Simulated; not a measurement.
MoAs₂:
```cif
data_As8Mo4
_chemical_formula_sum 'Mo4 As8'
_space_group_name_H-M_alt 'C2/m'
_space_group_IT_number 12
_space_group_name_Hall '-C 2y'
_cell_length_a 9.14590
_cell_length_b 3.32670
_cell_length_c 7.76163
_cell_angle_alpha 90.000
_cell_angle_beta 119.162
_cell_angle_gamma 90.000
loop_
_atom_site_label
_atom_site_type_symbol
_atom_site_symmetry_multiplicity
_atom_site_Wyckoff_symbol
_atom_site_fract_x
_atom_site_fract_y
_atom_site_fract_z
_atom_site_occupancy
Mo1 Mo 4 i 0.34686 0.00000 0.29882 1
As1 As 4 i 0.14649 0.50000 0.03258 1
As2 As 4 i 0.09747 0.00000 0.39376 1
```
(The calculation used a cell of 6 atoms; values per cell refer to that cell.)

Relaxed with PBE.

Question: Which orbitals make up the states near the Fermi level in PBE in a plane-wave PAW code?

Answer: Within 0.5 eV of the Fermi level: Mo 4d 67 %, As 4p 23 %, As 4s 6 %. Projections are on Löwdin-orthogonalised atomic valence shells; empty p or d shells of many metals are not among them.

Question: Tabulate the density of states.

Answer: States/eV per cell of 6 atoms, in 0.25 eV bins, energy from the Fermi level.

```tsv
E (eV)	total	As 4p	Mo 4d	As 4s
-7.85	0.00	0.00	0.00	0.00
-7.60	0.00	0.00	0.00	0.00
-7.35	0.00	0.00	0.00	0.00
-7.10	0.00	0.00	0.00	0.00
-6.85	0.39	0.28	0.06	0.00
-6.60	1.41	1.02	0.26	0.02
-6.35	2.92	2.10	0.59	0.07
-6.10	3.65	2.57	0.77	0.12
-5.85	2.77	1.88	0.57	0.13
-5.60	2.82	1.92	0.59	0.14
-5.35	2.74	1.84	0.61	0.16
-5.10	2.87	1.90	0.65	0.19
-4.85	2.74	1.79	0.66	0.16
-4.60	2.41	1.53	0.60	0.15
-4.35	3.26	1.98	0.90	0.19
-4.10	3.60	2.04	1.19	0.19
-3.85	3.66	2.00	1.33	0.18
-3.60	4.31	2.41	1.56	0.18
-3.35	4.97	2.61	2.00	0.17
-3.10	6.33	3.03	2.95	0.16
-2.85	6.94	3.09	3.51	0.14
-2.60	5.89	2.57	3.02	0.12
-2.35	6.39	2.97	3.12	0.09
-2.10	5.49	2.62	2.61	0.08
-1.85	4.79	1.99	2.61	0.06
-1.60	3.97	1.66	2.14	0.06
-1.35	2.53	0.98	1.45	0.04
-1.10	1.17	0.34	0.78	0.02
-0.85	0.60	0.12	0.44	0.02
-0.60	2.67	0.42	2.06	0.12
-0.35	2.95	0.39	2.37	0.10
-0.10	1.95	0.48	1.30	0.10
0.15	2.47	0.73	1.46	0.18
0.40	3.25	0.92	1.91	0.30
0.65	3.37	0.93	1.96	0.36
0.90	4.39	1.16	2.60	0.46
1.15	5.92	1.67	3.48	0.56
1.40	4.11	1.32	2.24	0.39
1.65	3.71	1.11	2.12	0.29
1.90	5.35	1.66	3.00	0.42
2.15	3.77	1.41	1.90	0.26
2.40	3.40	1.56	1.44	0.21
2.65	4.23	2.13	1.61	0.23
2.90	2.98	1.55	1.10	0.14
3.15	2.74	1.49	0.95	0.10
3.40	4.40	2.42	1.51	0.09
3.65	3.73	2.21	1.15	0.07
3.90	4.39	2.60	1.30	0.08
4.15	3.84	2.25	1.05	0.07
4.40	3.81	2.27	1.00	0.07
4.65	4.41	2.64	1.08	0.07
```

The workflow started from a Materials Project entry (that database holds measured and hypothetical structures alike); the Crystallography Open Database copy checked does not list it. COD files the formula under space group No. 5, so this cell is another polymorph or a model. Its standing as an ambient phase is unchecked. The PBE relaxation kept the symmetry of its start; its stability against distortions is not shown here. No spin polarisation was allowed. Scalar-relativistic: spin–orbit coupling is off unless named, which matters more the heavier the elements.

Potentials: the earlier of the program's two PAW sets.
